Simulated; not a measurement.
Relaxed InI (space group Cmcm):

```
InI
1.0
    2.43565    -6.52063     0.00000
    2.43565     6.52063     0.00000
    0.00000     0.00000     4.93259
In I
2 2
Cartesian
  2.43565   1.38022   3.69944
  2.43565  -1.38022   1.23315
  2.43565   4.64657   3.69944
  2.43565  -4.64657   1.23315
```

The numbers are results of PBE (plane waves to 420 eV, PAW, scalar-relativistic), not measurements. k mesh 6×6×6 (Γ-centred), Fermi-Dirac smearing 0.05 eV. InI was relaxed with its symmetry unable to fall. Spin-orbit coupling is left out, though I is heavy.

One atom of the cell was then moved (with its periodic images), all else fixed, and the forces (eV/Å) came out as:

| atom | Fx | Fy | Fz |
|---|---|---|---|
| In1 | 0.020 | -0.003 | 0.000 |
| In2 | 0.213 | 0.040 | 0.000 |
| I3 | -0.406 | -0.017 | 0.000 |
| I4 | 0.173 | -0.021 | 0.000 |

Q: Which atom was moved, and by which vector (Å)?

A: I3, by (0.41, 0.00, 0.00), 0.41 Å in all.

(A displaced cell: forces are minus the slopes of the energy, force constants its curvatures, and phonons follow from these.)
